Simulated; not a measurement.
Two-dimensional W2NS2, first-principles data

W₂NS₂:
```xyz
5
Lattice="3.0323 0.0000 0.0000 -1.5161 2.6260 0.0000 0.0000 0.0000 38.0000" Properties=species:S:1:pos:R:3 pbc="T T F"
S      0.0000     0.0000    16.0272
W      1.5161     0.8753    17.6083
N      0.0000     0.0000    19.0000
W      0.0000     1.7507    20.3917
S      0.0000     0.0000    21.9728
```
The layer is periodic in x and y and isolated along z.

Method: r²SCAN+D4 (plane waves, PAW). Lattice and atoms are relaxed at this level; other levels are named.

**Structure**

* **In-plane lattice**: a = 3.032 Å
* **Distance between the outermost nuclei**: 5.95 Å

**Electronic structure**

Electronic character: metallic
Work function: 3.77 eV
Gap with spin–orbit coupling: none

Space group P-3m1 (M2XT2 MXene (hcp sites)-type). The layer was typed in or built on a layer type; whether it exists free-standing was not checked. The cell was relaxed with r²SCAN+D4 under the symmetry of its start; its stability against distortions is not shown here. The workflow began spin-polarised and lost its moments. Spin–orbit coupling is left out wherever it is not named.

Potentials: the later of the program's two PAW sets.
